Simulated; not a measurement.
Given:

AlOs:
```cif
data_AlOs
_chemical_formula_sum 'Al1 Os1'
_space_group_name_H-M_alt 'P 1'
_space_group_IT_number 1
_cell_length_a 2.99250
_cell_length_b 2.99250
_cell_length_c 2.99250
_cell_angle_alpha 90.000
_cell_angle_beta 90.000
_cell_angle_gamma 90.000
loop_
_space_group_symop_operation_xyz
  'x, y, z'
loop_
_atom_site_label
_atom_site_type_symbol
_atom_site_fract_x
_atom_site_fract_y
_atom_site_fract_z
_atom_site_occupancy
Al1 Al 0.50000 0.50000 0.50000 1
Os1 Os 0.00000 0.00000 0.00000 1
```

This is the PBEsol-relaxed structure.

Problem. All from PBEsol in a plane-wave PAW code, unless another level is named. Estimate the Young's modulus.

Solution. 334 GPa.

Problem. Predict the highest zone-centre frequency.

Solution. 327 cm^-1.

Space group Pm-3m (CsCl type). The cell is a constructed one: a structure type filled with these elements; the Crystallography Open Database copy checked does not list it. Whether it is the stable phase at ambient conditions was not checked. The PBEsol relaxation kept the symmetry of its start; of distortions, only those at the zone centre were tested. No spin polarisation was allowed. As this level gives no gap, phonon frequencies hold no LO–TO term and depend on the k-mesh and smearing (Fermi–Dirac, 0.1 eV here). Spin–orbit coupling is left out wherever it is not named.

Potentials: the earlier of the program's two PAW sets. The files were generated under PBE; for other functionals the program regenerates the frozen cores, and for LDA and PBEsol the local potential too.
